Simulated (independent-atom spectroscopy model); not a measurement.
Calculated core-loss signals from Born partial cross sections, each subshell integrated from its own tabulated edge; fine structure, white lines and giant resonances are missing. Listed are K, p, d and f edges from 35 to 3200 eV; where a pair is split by more than 0.35 of the window only the lower edge is given, and overlap of windows is ignored. Conditions: 100 keV beam, collection semi-angle 50 mrad, window 50 eV.

Question: Every element of the compound shows at least one peak. Which elements are present, and in what ratio?

| edge (eV) | relative intensity |
| --- | --- |
| 59 | 100.0 |
| 284 | 8.0 |
| 778 | 6.0 |

In this model the signal per atom, relative to the largest, is 1.00 for the peak at 59, 0.160 for the peak at 284.

Answer: Co₂C. Assignments: 59 Co M2,3, 284 C K, 778 Co L2,3. Intensity over signal per atom gives Co 100.0/1.00 ≈ 100, C 8.0/0.160 ≈ 50, in the ratio 2 : 1.
